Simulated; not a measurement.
The relaxed structure here is a generated cell of SiC: the first start was made by placing the elements on the sites of a structure type, and the end was not matched to a known phase here, so it may be hypothetical. Known forms of SiC include space group No. 186, 216.

One stationary structure of SiC. Level of theory: r2SCAN (plane waves to 500 eV, PAW, scalar-relativistic).

```cif
data_C2Si2
_chemical_formula_sum 'Si2 C2'
_space_group_name_H-M_alt 'P 1'
_space_group_IT_number 1
_cell_length_a 2.85594
_cell_length_b 2.85594
_cell_length_c 4.70271
_cell_angle_alpha 90.000
_cell_angle_beta 90.000
_cell_angle_gamma 120.000
loop_
_space_group_symop_operation_xyz
  'x, y, z'
loop_
_atom_site_label
_atom_site_type_symbol
_atom_site_fract_x
_atom_site_fract_y
_atom_site_fract_z
_atom_site_occupancy
Si1 Si 0.00000 0.00000 0.50000 1
Si2 Si 0.00000 0.00000 0.00000 1
C1 C 0.33333 0.66667 0.25000 1
C2 C 0.66667 0.33333 0.75000 1
```

**Question.** Find the space group and the Wyckoff positions (tolerance 0.01 Å).

**Answer.** Space group P6₃/mmc (No. 194); a = b = 2.8559 Å, c = 4.7027 Å, α = β = 90.00°, γ = 120.00°

```
atom  site  symmetry       x       y       z
----  ----  --------  ------  ------  ------
Si      2a      -3m.  0.0000  0.0000  0.0000
C       2c      -6m2  0.3333  0.6667  0.2500
```

This is the NiAs type.

**Question.** Give the shortest distances between elements (the closest pairs, up to four, under 3.6 Å).

**Answer.** C–Si 2.03 Å; Si–Si 2.35 Å; C–C 2.86 Å.

| Quantity | Result |
|---|---|
| Volume per atom | 8.30 Å³ |
| Density | 4.01 g/cm³ |
| Band gap | no gap (metallic) |
| Density of states at the Fermi level | about 0.076 states/eV/atom (0.05 eV Fermi–Dirac broadening, 19×19×10 k-mesh) |

No spin polarisation in the result.

The run could not lose the symmetry of its start, so the end can be a saddle point.
